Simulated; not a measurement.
GaN (wurtzite, P6_3mc) under volume change, PBEsol (plane waves, PAW), shape and atoms relaxed at each volume.

```tsv
V (Å³/atom)	E − E(relaxed) (meV/atom)	P (GPa)	gap on the k-mesh (eV)
10.350	(withheld)	(withheld)	(withheld)
10.691	26.8	13.32	2.28
11.032	6.3	6.12	2.08
11.373	0.0	-0.01	1.88
11.715	5.7	-5.22	1.68
12.056	(withheld)	(withheld)	(withheld)
12.397	46.3	-13.41	1.31
```

Q: Complete the blanks.

A: 
- 12.056, E − E(relaxed) (meV/atom): 21.7
- 12.056, P (GPa): -9.65
- 12.056, gap on the k-mesh (eV): 1.49
- 10.350, E − E(relaxed) (meV/atom): 63.9
- 10.350, P (GPa): 21.78
- 10.350, gap on the k-mesh (eV): 2.50

Q: What does a third-order Birch–Murnaghan fit give for V₀, B₀ and B′?

A: V₀ = 11.37 Å³/atom, B₀ = 188 GPa, B′ = 4.4.

Q: How does the gap respond to pressure near equilibrium?

A: dE_g/d ln V ≈ -6.6 eV, so dE_g/dP = −(dE_g/d ln V)/B₀ ≈ 35 meV/GPa (for the gap sampled on this mesh).

The PBEsol relaxation kept the symmetry of its start. Spin–orbit coupling is left out wherever it is not named.

Potentials: the earlier of the program's two PAW sets. The files were generated under PBE; for other functionals the program regenerates the frozen cores, and for LDA and PBEsol the local potential too.
